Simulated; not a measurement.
³⁹K quadrupolar fingerprints

Computed with an electronic-structure code: DFT, r2SCAN, plane waves and PAW, scalar-relativistic, 500 eV cutoff. Q(³⁹K) = 60.30 mb, I = 3/2. The cells come from the COD, with the atoms relaxed (PBE, cell held). Forces reach 0.4 eV/Å in them. Spin–orbit coupling is left out, which moves gradients at and beside heavy atoms (Ir, Ta) by some per cent and at some sites by far more.

**Question.** A calculated ³⁹K parameter set reads: |C_Q| = 1.64 MHz, η = 0.56. Which structure does it belong to?
A.
K3Ir2O6
Space group R-3:H (No. 148); a = 10.8202, c = 10.5416 Å, γ = 120.00°.

| site | Wyckoff | site symmetry | x | y | z |
| --- | --- | --- | --- | --- | --- |
| K | 18f | 1 | 0.7023 | 0.6416 | 0.5141 |
| Ir7 | 3a | -3. | 0.0000 | 0.0000 | 0.0000 |
| Ir8 | 3b | -3. | 0.0000 | 0.0000 | 0.5000 |
| Ir9 | 6c | 3. | 0.0000 | 0.0000 | 0.2568 |
| O11 | 18f | 1 | 0.8127 | 0.4593 | 0.4619 |
| O17 | 18f | 1 | 0.0287 | 0.1554 | 0.3787 |
B.
KClO2
```cif
data_KClO2
_symmetry_space_group_name_H-M 'Cmcm'
_symmetry_Int_Tables_number 63
_cell_length_a 6.1446
_cell_length_b 6.3798
_cell_length_c 7.3755
_cell_angle_alpha 90.000
_cell_angle_beta 90.000
_cell_angle_gamma 90.000
loop_
_atom_site_label
_atom_site_type_symbol
_atom_site_symmetry_multiplicity
_atom_site_Wyckoff_symbol
_atom_site_fract_x
_atom_site_fract_y
_atom_site_fract_z
K K 4 a 0.0000 0.0000 0.0000
Cl Cl 4 c 0.5000 0.9676 0.2500
O O 8 g 0.2900 0.8225 0.2500
```
C.
KTaO3
Space group Pm-3m (No. 221); a = 3.9883 Å.

```
site  Wyckoff  site symmetry       x       y       z
   K       1b           m-3m  0.5000  0.5000  0.5000
  Ta       1a           m-3m  0.0000  0.0000  0.0000
   O       3d         4/mm.m  0.5000  0.0000  0.0000
```
D.
KMgH3N2
Space group Pnma (No. 62); a = 9.3497, b = 3.6631, c = 9.8901 Å.

```
site  Wyckoff  site symmetry       x       y       z
   K       4c            .m.  0.2263  0.7500  0.1624
  Mg       4c            .m.  0.0353  0.2500  0.3951
  H9       4c            .m.  0.2347  0.7500  0.4530
 H13       8d              1  0.4425  0.0322  0.3609
 N21       4c            .m.  0.1248  0.7500  0.4548
 N25       4c            .m.  0.4847  0.2500  0.3095
```

**Answer.** B. KClO2 in Cmcm gives |C_Q| = 1.64 MHz, η = 0.56; there K has 8 O at 2.80–3.05 Å. KTaO3 in Pm-3m gives no gradient; there K has 12 O at 2.82 Å. K3Ir2O6 in R-3 gives |C_Q| = 4.03 MHz, η = 0.79; there K has 6 O at 2.61–2.86 Å. KMgH3N2 in Pnma gives |C_Q| = 2.93 MHz, η = 0.95; there K has 7 N at 2.92–3.36 Å; also 2 K at 3.66 Å.

In K3Ir2O6 (R-3) small gradients can still move by 0.1 × 10²¹ V/m² or more with the k-mesh.

The crystals are a selection from a larger pool of database entries, not a random sample of it.

Timing: 4 timed runs behind this (inputs of 5 to 28 atoms) needed 6.6 s to 3.9 min of wall time each, on 1 to 2 threads of various Arm Neoverse and Intel Xeon processors. Launch command of the longest: `dft run input.yaml --threads 2 --pin off --max-ram 5120MiB --backend cpu --events-out ev --progress --plain --runs-dir out`. The hosts were shared, so the times are rough. The program was a development build.
